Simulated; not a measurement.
What a trial cell of Sc3Nb relaxes into

Computed with DFT r2SCAN, scalar-relativistic, plane waves, PAW. Cutoff 500 eV, Γ-centred k mesh, Gaussian smearing, no spin polarisation in the final step.

The start puts Sc3Nb on the BiF3 (D0_3) structure type (Fm-3m, No. 225), with Nb in place of Bi, Sc in place of F, at a guessed volume.

```
Sc Nb
1.0
     0.00000    3.61872    3.61872
     3.61872    0.00000    3.61872
     3.61872    3.61872    0.00000
Sc Nb
3 1
Cartesian
  3.6187 3.6187 3.6187
  1.8094 1.8094 1.8094
  5.4281 5.4281 5.4281
  0.0000 0.0000 0.0000
```

Cell and atoms relax at zero pressure; the relaxation can't lower the symmetry of the start. After a coarse first stage the cell is made exact in the group found at 0.06 Å.

Q: What does it relax into?

A: It keeps Fm-3m (No. 225). The result still has the BiF3 (D0_3) structure. Conventional cell: a = 7.056 Å. Sc on Wyckoff site b (1 atom of the primitive cell) has 8 Sc at 3.06 Å and 6 Nb at 3.53 Å; Sc on Wyckoff site c (2 atoms of the primitive cell) is coordinated by 4 Nb at 3.06 Å, 4 Sc at 3.06 Å and 6 Sc at 3.53 Å; Nb has 8 Sc at 3.06 Å and 6 Sc at 3.53 Å.

Space group Fm-3m (No. 225). a = 7.056 Å, b = 7.056 Å, c = 7.056 Å, α = 90.00°, β = 90.00°, γ = 90.00°
```
atom site symmetry x y z
  Sc    4b m-3m  0.5000  0.0000  0.0000
  Sc    8c      -43m  0.2500  0.7500  0.7500
  Nb    4a m-3m  0.0000  0.0000  0.0000
```

Q: What are its volume, density and gap?

A: The volume per atom is 21.95 Å³ and the density is 4.31 g/cm³. The gap on the 12×12×12 mesh is 0 eV (a metal).

The final run used a 12×12×12 mesh on its 4-atom cell and 0.10 eV smearing. Symmetry constrained the relaxation, so the result can be a saddle point. The steps took of the order of 110 core-seconds in all.

Cost: 3 runs of about 1.8 core-minutes in all, on Arm Neoverse V2 (shared hosts).